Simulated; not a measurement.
TiRu:
```
TiRu
1.0
    3.06619     0.00000     0.00000
    0.00000     3.06619     0.00000
    0.00000     0.00000     3.06619
Ti Ru
1 1
Direct
  0.00000   0.00000   0.00000
  0.50000   0.50000   0.50000
```

Relaxed with r²SCAN. Special points in fractions of this cell's reciprocal vectors: Γ (0.000, 0.000, 0.000); X (0.000, 0.500, 0.000); M (0.500, 0.500, 0.000); R (0.500, 0.500, 0.500).

Q: List the band energies nearest the Fermi level at these points for the unnamed program at the r²SCAN level (PAW).

A: In eV from the Fermi level; about four levels below and three above (degenerate sets whole), none deeper than 8.9 eV; … stands for higher levels left out; points with the same levels are listed once.

```json
[
 {"k": "Γ", "below": "-5.23 -5.23 -1.70 -1.70 -1.70", "above": "1.62 1.62 …"},
 {"k": "X", "below": "-2.01 -2.01 -0.95 -0.75", "above": "0.63 0.63 1.92"},
 {"k": "M", "below": "-5.39 -5.08 -3.36 -3.36", "above": "0.54 0.98 1.12 1.12"},
 {"k": "R", "below": "-3.83 -3.83 -3.83 -1.59 -1.59 -1.59", "above": "0.63 0.63 3.05 3.05"}
]
```

Space group Pm-3m (CsCl type). The workflow started from a Materials Project entry (that database holds measured and hypothetical structures alike); the Crystallography Open Database files this formula in space group No. 221, but the cells were not matched. Whether it is the stable phase at ambient conditions was not checked. The cell was relaxed with r²SCAN under the symmetry of its start; whether a distortion lowers the energy is not shown. No spin polarisation was allowed. Spin–orbit coupling is left out wherever it is not named.

Potentials: the later of the program's two PAW sets.
